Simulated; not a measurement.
Relaxed TaC (rock salt):

```xyz
4
Lattice="0.0000 4.4623 4.4623 2.2312 0.0000 2.2312 2.2312 2.2312 0.0000" Properties=species:S:1:pos:R:3 pbc="T T T"
C      0.0000     0.0000     0.0000
C      0.0000     2.2312     2.2312
Ta     2.2312     2.2312     2.2312
Ta     2.2312     4.4623     4.4623
```

Scan: atom 1 (C, nearest neighbour Ta at 2.231 Å; its periodic images, 3.2 Å or more away, move with it) is displaced along Cartesian [111], direction (0.577, 0.577, 0.577) in Cartesian axes, by s. The other atoms stay.

The numbers are results of r2SCAN (plane waves to 500 eV, PAW, scalar-relativistic), not measurements. k mesh 7×14×14 (Γ-centred), Fermi-Dirac smearing 0.05 eV. With partly filled bands, energies and forces of such displacements shift with the k mesh and the smearing. F∥ is the force on the atom along that direction. Spin-orbit coupling is left out, though Ta is heavy. TaC is run without spin polarisation. TaC was relaxed with its symmetry unable to fall.

```
s (Å)   F∥ (eV/Å)
------  ---------
-0.220      3.096
-0.176      2.503
-0.132      1.898
-0.088      1.278
-0.044      0.644
0.000       0.000
0.044      -0.644
0.088      -1.278
0.132      -1.898
0.176      -2.503
0.220      -3.096
```

What is the force constant k = d²E/ds² of this move at s = 0?

14.7 eV/Å². The forces along the line at the two nearest points give (0.644 − (-0.644)) / (2·0.044) = 14.64 eV/Å²; the next pair corrects for the finite step.

(A displaced cell: forces are minus the slopes of the energy, force constants its curvatures, and phonons follow from these.)
